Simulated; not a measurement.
# AcS (zincblende structure): a workflow

Method: r²SCAN, scalar-relativistic; no spin polarisation; PAW, 600 eV, 10×10×10 k-mesh, Gaussian smearing of 0.05 eV; PAW files: the program's generated set soft_2.

The start was a prototype's sites filled with these elements, not a measured cell.

The first cell:

```
Ac S
1.0
     0.00000    3.37743    3.37743
     3.37743    0.00000    3.37743
     3.37743    3.37743    0.00000
Ac S
1 1
Direct
  0.00000 0.00000 0.00000
  0.25000 0.25000 0.25000
```

The runs in order:

```csv
run,level,k-mesh,kind,V (Å³/atom),P (GPa),E − E(final) (meV/atom),gap on the mesh (eV)
1,PBE,6×6×6,fixed cell,38.53,0.2,–,metal
2,PBE,6×6×6,fixed cell,38.68,0.0,–,metal
3,r²SCAN,10×10×10,fixed cell,38.68,0.2,0.1,metal
4,r²SCAN,10×10×10,fixed cell,38.84,0.0,0.0,metal
```

The cell is relaxed to zero pressure at this level.

The final structure (symmetry read at 0.01 Å). It takes space group F-43m (No. 216, cubic). Conventional cell: a = 6.773 Å, b = 6.773 Å, c = 6.773 Å, α = 90.00°, β = 90.00°, γ = 90.00°. Around Ac (site symmetry -43m) lie 4 S at 2.93 Å. Around S (site symmetry -43m) lie 4 Ac at 2.93 Å. (Shells end 15 % past the nearest neighbour.)

- At the final geometry the gap, band path included, is zero (metallic).
- The equation of state gives B0 = 48 GPa and B0′ = 4.5.
- Against the elements' standard states, run alike and uncorrected, the formation energy is -1.80 eV/atom.
- The runs in the table took roughly 1.2 core-minutes.

**What lies behind the numbers.**

The calculation's cell holds 27 valence electrons, an odd number. Without magnetic order each band takes two, so one stays part-filled and the crystal must be a metal. A formal count (Ac³⁺, S²⁻) leaves 1 electron a formula unit beyond the anions' closed shells. It goes into the bands above the anion p states, which fits the metal found.

Scalar-relativistic only: spin–orbit splittings of the heavy atoms' levels are missing. Spin polarisation wasn't tried.
